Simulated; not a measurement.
A starting guess for MgSe:

```xyz
2
Lattice="1.9129 1.1044 3.2739 -1.9129 1.1044 3.2739 0.0000 -2.2088 3.2739" Properties=species:S:1:pos:R:3 pbc="T T T"
Mg     0.0000     0.0000     2.3336
Se     0.0000     0.0000     7.4880
```

What pressure and largest force component does PBE in a plane-wave PAW code find here?

1.9 GPa and 0.52 eV/Å.

Cell and atoms are relaxed under the start's symmetry. What changes?

The volume grows by 0.7 % and the energy changes by -40 meV/atom; space group Fm-3m (from R3m). Structure at the end of this first relaxation, on an 8×8×8 k-mesh:
```xyz
2
Lattice="1.9475 1.1244 3.1802 -1.9475 1.1244 3.1802 0.0000 -2.2488 3.1802" Properties=species:S:1:pos:R:3 pbc="T T T"
Mg     0.0000     0.0000     2.3851
Se     0.0000     0.0000     7.1555
```

Symmetry was held in the PBE relaxation.

Potentials: the later of the program's two PAW sets.
